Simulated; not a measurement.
Relaxed candidate structures of Re:

A. Fm-3m (No. 225), cF4, fcc (Cu type); a = 3.880 Å, b = 3.880 Å, c = 3.880 Å, α = 90.00°, β = 90.00°, γ = 90.00°; Re 4a (0.000, 0.000, 0.000)

B. I4/mmm (No. 139), tI2; a = 3.1635 Å, b = 3.1635 Å, c = 2.9376 Å, α = 90.00°, β = 90.00°, γ = 90.00°; Re 2a (0.000, 0.000, 0.000)

C. P6₃/mmc (No. 194), hP2, hcp (Mg type); a = 2.751 Å, b = 2.751 Å, c = 4.441 Å, α = 90.00°, β = 90.00°, γ = 120.00°; Re 2d (0.667, 0.333, 0.250)

Task: Rank these by energy per atom (lowest first), as PBEsol (plane waves to 420 eV, PAW, scalar-relativistic) gives it.

Result: C (reference, the lowest of the structures calculated here), A (+0.07 eV/atom), B (+0.32 eV/atom)

Each run could gain symmetry but not lose that of its start, so entries can be saddle points. From databases, or of a type measured for this composition: Fm-3m, cF4, fcc (Cu type); P6₃/mmc, hP2, hcp (Mg type); the others are generated cells (placed on structure types, drawn at random, substituted or restacked) that were not matched to a known phase here. Static energies at zero pressure. The runs use different k-meshes, so differences are rounded accordingly. No spin polarisation in the result.
